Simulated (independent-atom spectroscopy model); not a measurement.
# Angle-resolved photoemission from 6.7 nm Ru on Si

Calculated: angle-resolved photoelectron peak ratio of a uniform film on a substrate, with effective attenuation lengths from TPP-2M inelastic mean free paths (nominal band gaps) corrected for elastic scattering by the single-scattering albedo, Dirac-Hartree-Slater cross sections, magic-angle geometry in the dipole approximation. Angles are from the surface normal. Film Ru (11.56 g/cm³) on Si (2.33 g/cm³), photon energy 9251.7 eV, peaks Ru 2p3/2 (film) and Si 1s (substrate).

Attenuation lengths: 5.71 nm for the film peak in the film, 6.51 nm for the substrate peak in the film and 12.1 nm in the substrate.

The ratio is R = R∞·[1 − exp(−d/(L_f cos θ))]/exp(−d/(L_s cos θ)), with L_f and L_s the first two lengths and R∞ = 2.435 the ratio of the bulk signals, which holds the third.

```
emission angle (°)  film/substrate ratio
                 0                  4.71
                10                  4.82
                20                  5.19
                30                  5.93
                40                  7.32
                45                  8.46
                50                  10.1
                55                  12.8
```
